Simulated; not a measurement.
How far is this SnO2 from the hull?

These are results of DFT PBE, scalar-relativistic, plane waves, PAW, not measurements. Settings: cutoff 420 eV, Γ-centred meshes spaced at most about 0.3 Å⁻¹ (2π included), Gaussian smearing. No spin polarisation.

Energies over the elements count from the elements' standard structures at the same level (O₂ as a molecule), with no fitted energy shifts. The references include grey tin.

Temperature and zero-point effects are left out. Weakly bound directions are ill-defined at this level, which has no dispersion term (P-3m1), and this can change margins and order among such cells.

The competitors are the elements and 5 reference phases of this chemical system (from databases or known types: Sn2O, Sn3O, Sn3O4, SnO, SnO2), relaxed at the same level; other known phases may be missing.

The candidate was reached from: random cell.

```cif
data_structure
_symmetry_space_group_name_H-M 'P 1'
_symmetry_Int_Tables_number 1
_cell_length_a 3.2281
_cell_length_b 3.2281
_cell_length_c 5.4830
_cell_angle_alpha 90.000
_cell_angle_beta 90.000
_cell_angle_gamma 120.000
_cell_volume 49.48
loop_
_atom_site_label
_atom_site_type_symbol
_atom_site_fract_x
_atom_site_fract_y
_atom_site_fract_z
_atom_site_occupancy
Sn1 Sn 0.00000 0.00000 0.00000 1
O1 O 0.33333 0.66667 0.18449 1
O2 O 0.66667 0.33333 0.81551 1
```

Question: Where does it stand against these competitors?

Answer: Not the lowest form: another structure of the same formula lies lower. Its formation energy is -1.459 eV/atom. The lowest competing phase at this composition is this:

```json
{"phase": "SnO2", "space group": "P4_2/mnm (No. 136)", "source": "Materials Project", "share of atoms": "1.0000", "ΔE_f (eV/atom)": "-1.612"}
```

The candidate lies 153 meV/atom above this phase. The candidate matches no cell in the subsets of the Crystallography Open Database and the Materials Project at hand. It is metastable at best. Checks: no imaginary mode on a 3×3×1 q mesh. It has the cadmium iodide type.
